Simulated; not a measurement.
The relaxed structure here is a generated cell of Sr: the first start was made by a random draw of sites in a space group, and the end was not matched to a known phase here, so it may be hypothetical. Known forms of Sr include space group No. 225.

A relaxed structure of Sr. Calculation: PBE (plane waves to 420 eV, PAW, scalar-relativistic).

```cif
data_Sr4
_chemical_formula_sum 'Sr4'
_space_group_name_H-M_alt 'P 1'
_space_group_IT_number 1
_cell_length_a 7.21285
_cell_length_b 7.21285
_cell_length_c 6.81689
_cell_angle_alpha 90.000
_cell_angle_beta 90.000
_cell_angle_gamma 120.000
loop_
_space_group_symop_operation_xyz
  'x, y, z'
loop_
_atom_site_label
_atom_site_type_symbol
_atom_site_fract_x
_atom_site_fract_y
_atom_site_fract_z
_atom_site_occupancy
Sr1 Sr 0.00000 0.00000 0.00000 1
Sr2 Sr 0.33868 0.33868 0.50000 1
Sr3 Sr 0.66132 0.00000 0.50000 1
Sr4 Sr 0.00000 0.66132 0.50000 1
```

Find the space group and the Wyckoff positions (tolerance 0.01 Å).

Space group P-62m (No. 189); a = 7.213 Å, b = 7.213 Å, c = 6.817 Å, α = 90.00°, β = 90.00°, γ = 120.00°

```json
[
 {"atom": "Sr", "site": "1a", "symmetry": "-62m", "x": "0.0000", "y": "0.0000", "z": "0.0000"},
 {"atom": "Sr", "site": "3g", "symmetry": "m2m", "x": "0.3387", "y": "0.3387", "z": "0.5000"}
]
```

```yaml
volume_per_atom: 76.78 Å³
band_gap: no gap (metallic)
Density of states at the Fermi level: about 1.4 states/eV/atom (0.05 eV Fermi–Dirac broadening, 8×8×7 k-mesh)
```

No spin polarisation in the result.

The run could not lose the symmetry of its start: the end is stationary, and may be a saddle point rather than a minimum.
